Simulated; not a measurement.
## Property card for Si

Si:
```
CELL_PARAMETERS angstrom
      1.91196    -5.34821     0.00000
      1.91196     5.34821     0.00000
      0.00000     0.00000    12.65235
ATOMIC_POSITIONS crystal
  Si 0.75702 0.24298 0.44510
  Si 0.24298 0.75702 0.55490
  Si 0.24298 0.75702 0.94510
  Si 0.75702 0.24298 0.05490
  Si 0.42873 0.57127 0.65720
  Si 0.57127 0.42873 0.34280
  Si 0.57127 0.42873 0.15720
  Si 0.42873 0.57127 0.84280
  Si 0.97118 0.02882 0.40937
  Si 0.02882 0.97118 0.59063
  Si 0.02882 0.97118 0.90937
  Si 0.97118 0.02882 0.09063
```

Space group Cmcm (No. 63); conventional cell a = 3.824 Å, b = 10.696 Å, c = 12.652 Å, α = β = γ = 90.00°.

Method: PBEsol in a plane-wave PAW code. Structure relaxed to zero pressure with the same functional. Other levels are named where they apply.

**Cell and energy**

| Quantity | Result |
|---|---|
| Volume per atom | 21.56 Å³ |
| Density | 2.16 g/cm³ |

**Electronic structure**

| Quantity | Result |
|---|---|
| Band gap | 0.39 eV (indirect) |
| Valence-band maximum | at Y (k = 0.500, 0.500, 0.000) |
| Conduction-band minimum | on the Γ–Y line, 76 % of the way from Γ (k = 0.380, -0.380, 0.000) (2 equivalent valleys) |
| Smallest direct gap on the standard path | 0.48 eV |
| Electron effective mass | 0.13, 0.32, 2.4 mₑ (principal values) |
| Hole effective mass | 0.14, 0.42, 2.0 mₑ (principal values) |
| HSE06 gap on the PBEsol cell | 1.03 eV |

**Mechanics**

| Quantity | Result |
|---|---|
| Bulk modulus (Birch–Murnaghan fit) | 80.4 GPa |
| Pressure derivative B′ | 4.2 |
| Elastic constants (relaxed ions, GPa) | C11 = 158, C22 = 196, C33 = 140, C12 = 39.6, C13 = 38.8, C23 = 45.1, C44 = 33.6, C55 = 36.8, C66 = 46.9 |
| Mechanical stability | stable (all eigenvalues of C positive) |
| Hill bulk and shear moduli | 81.5 and 46.5 GPa |
| Young's modulus | 117 GPa |
| Poisson's ratio | 0.26 |
| Debye temperature from the elastic constants | 551 K |

**Dielectric response**

| Property | Result |
|---|---|
| Electronic dielectric constant ε∞ (DFPT) | 13.1 (xx), 14.9 (yy), 11.5 (zz) |

The first step of the workflow began from a Materials Project structure, measured or hypothetical; the Crystallography Open Database copy checked does not list it. It is not the phase usual at ambient conditions (space group No. 227). Symmetry was held in the PBEsol relaxation; its stability against distortions is not shown here.

Potentials: the later of the program's two PAW sets.
